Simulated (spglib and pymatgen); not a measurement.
**TbTe in Fm-3m**

Space group Fm-3m (No. 225); a = b = c = 6.166 Å, α = β = γ = 90.00°

```tsv
atom	site	symmetry	x	y	z
Tb	4a	m-3m	0.0000	0.0000	0.0000
Te	4b	m-3m	0.5000	0.5000	0.5000
```

### Question
Generate every atomic position in the conventional cell.

### Answer
8 atoms, in fractional coordinates:

| atom | x | y | z |
|---|---|---|---|
| Tb | 0.0000 | 0.0000 | 0.0000 |
| Tb | 0.0000 | 0.5000 | 0.5000 |
| Tb | 0.5000 | 0.0000 | 0.5000 |
| Tb | 0.5000 | 0.5000 | 0.0000 |
| Te | 0.0000 | 0.0000 | 0.5000 |
| Te | 0.0000 | 0.5000 | 0.0000 |
| Te | 0.5000 | 0.0000 | 0.0000 |
| Te | 0.5000 | 0.5000 | 0.5000 |

Coordinates from mp-1176 of the Materials Project (computed, not measured). Worked out with spglib and pymatgen to 0.01 Å.
